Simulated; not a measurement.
AgI:
```
CELL_PARAMETERS angstrom
     -2.08622     2.08622     2.94881
      2.08622    -2.08622     2.94881
      2.08622     2.08622    -2.94881
ATOMIC_POSITIONS crystal
  Ag 0.00000 0.00000 0.00000
  I  0.50000 0.50000 0.00000
```

Cartesian axes are those of the cell as given.

**Question.** Give the high-frequency dielectric tensor and the Born effective charge tensors of the independent atoms from DFPT, LDA in a plane-wave PAW code.

**Answer.** 
ε∞:
```
8.75  0.00  0.00
0.00  8.75  0.00
0.00  0.00  8.76
```
Z* of atom 1 (Ag), rows: field, columns: displacement, in e:
```
1.66  0.00  0.00
0.00  1.66  0.00
0.00  0.00  1.66
```
Z* of atom 2 (I), rows: field, columns: displacement, in e:
```
-1.66   0.00   0.00
 0.00  -1.66   0.00
 0.00   0.00  -1.66
```

Space group Fm-3m (rock salt). This is a known high-pressure phase of the composition, computed here at zero pressure and temperature. Symmetry was held in the LDA relaxation; phonons on a q-mesh show weakly imaginary modes. The run is not spin-polarised. The volume moved by -16 % from the start of the relaxation. Spin–orbit coupling is left out wherever it is not named.

Potentials: the later of the program's two PAW sets.
